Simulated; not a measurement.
AlB2 in space group P6/mmm (No. 191; Al on 1a, B on 2d) under volume change, r²SCAN (plane waves, PAW), shape and atoms relaxed at each volume.

```csv
V (Å³/atom),E − E(relaxed) (meV/atom),P (GPa)
7.689,46.5,21.20
7.943,19.6,13.09
8.196,4.5,6.03
8.450,0.0,0.00
8.703,3.9,-4.95
8.957,15.4,-9.38
9.210,33.4,-13.24
```

**Question.** What does a third-order Birch–Murnaghan fit give for V₀, B₀ and B′?

**Answer.** V₀ = 8.45 Å³/atom, B₀ = 184 GPa, B′ = 4.1.

The r²SCAN relaxation kept the symmetry of its start; of distortions, only those at the zone centre were tested.

Potentials: the later of the program's two PAW sets.
